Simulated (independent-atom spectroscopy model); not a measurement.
k-ratios are calculated against notional pure-element standards by Monte Carlo with 8000 tracks; absorption is included, secondary fluorescence is not, and H to Be give no line.

**Question.** At 10 keV and take-off angle 52.5° a compound of density 3.498 g/cm³ gives the k-ratios Ba Lα 0.459, Al Kα 0.199, Si Kα 0.217. It holds only these elements. What is its simplest formula?

**Answer.** The composition follows by iterating the matrix correction: BaAl₂Si₂, with mass fractions Ba 55.5 %, Al 21.8 %, Si 22.7 %. The matrix corrections, mass fraction over k-ratio, are Ba 1.21, Al 1.10, Si 1.05; the escaping fractions of the generated X-rays are Ba 0.98, Al 0.75, Si 0.77.

Run: 0.61 s of CPU time on 1 thread of Intel(R) Xeon(R) Processor @ 2.60GHz (shared host), peak memory 0.87 GiB. The time includes the standards where they had not yet been cached.
